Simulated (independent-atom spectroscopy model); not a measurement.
## Photoelectron survey of W₂N₃

Material: W₂N₃, density 12.437 g/cm³ (from a DFT-relaxed cell). Simulated survey. Each area is atoms × Dirac-Hartree-Slater cross section × dipole angular factor (unpolarised light) × TPP-2M mean free path, with flat transmission and tabulated elemental binding energies, so there are no chemical shifts. The TPP-2M gap parameter is set to 0, which shortens the paths if the solid is an insulator. Listed are full shells bound by more than 14 eV, with kinetic energy above 150 eV and area above 1 % of the strongest (a doublet is listed only if both partners pass the cuts on binding and kinetic energy, and then whole if its stronger partner passes 1 %); Auger lines and the 2s levels of N, O and F are left out, and shallow levels are bands in real solids.

Input settings:

```yaml
task: "xps"
elements: ["W", "N"]
counts: [2, 3]
density: 12.437   # g/cm^3
photon_energy: 1486.7   # eV
source_analyser_angle: 45   # deg
valence_electrons: 27
tpp_gap_parameter: 0.0   # eV
```

Conditions: photon energy 1486.7 eV, 45° between source and analyser.

```csv
binding energy (eV),assignment,relative intensity
31.4,W 4f7/2,65.3
33.6,W 4f5/2,51.4
36.8,W 5p3/2,8.9
45.3,W 5p1/2,4.0
75.6,W 5s,3.9
243.5,W 4d5/2,100.0
255.9,W 4d3/2,69.2
401.6,N 1s,22.6
423.6,W 4p3/2,46.5
490.4,W 4p1/2,17.9
594.1,W 4s,13.6
```

Question: How do the shares of the listed intensity compare with the atomic fractions?

Answer: W: 94.4 % of the intensity, 40.0 % of the atoms; N: 5.6 % of the intensity, 60.0 % of the atoms. Subshell cross sections and mean free paths differ from peak to peak.
